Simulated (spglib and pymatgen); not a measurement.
# TiPt₃: one structure

This cell was written in a non-standard basis with a shifted origin.

```cif
data_Pt3Ti
_chemical_formula_sum 'Pt3 Ti1'
_space_group_name_H-M_alt 'P 1'
_space_group_IT_number 1
_cell_length_a 3.92453
_cell_length_b 6.79749
_cell_length_c 5.55012
_cell_angle_alpha 90.000
_cell_angle_beta 45.000
_cell_angle_gamma 54.736
loop_
_space_group_symop_operation_xyz
  'x, y, z'
loop_
_atom_site_label
_atom_site_type_symbol
_atom_site_fract_x
_atom_site_fract_y
_atom_site_fract_z
_atom_site_occupancy
Pt1 Pt 0.50024 0.44880 0.62152 1
Pt2 Pt 0.00024 0.94880 0.62152 1
Pt3 Pt 0.00024 0.94880 0.12152 1
Ti1 Ti 0.50024 0.44880 0.12152 1
```

What is the symmetry of this crystal? Give space group, standard cell and sites.

Cubic, point group m-3m, Pearson symbol cP4, Cu3Au type structure; the primitive cell holds 4 atoms. Sites, in one of the equivalent choices of origin:

Space group Pm-3m (No. 221); a = b = c = 3.9245 Å, α = β = γ = 90.00°

```csv
atom,site,symmetry,x,y,z
Ti,1a,m-3m,0.0000,0.0000,0.0000
Pt,3c,4/mm.m,0.0000,0.5000,0.5000
```

Structure: Materials Project mp-12107, relaxed with DFT. Analysis: spglib and pymatgen, 0.01 Å.
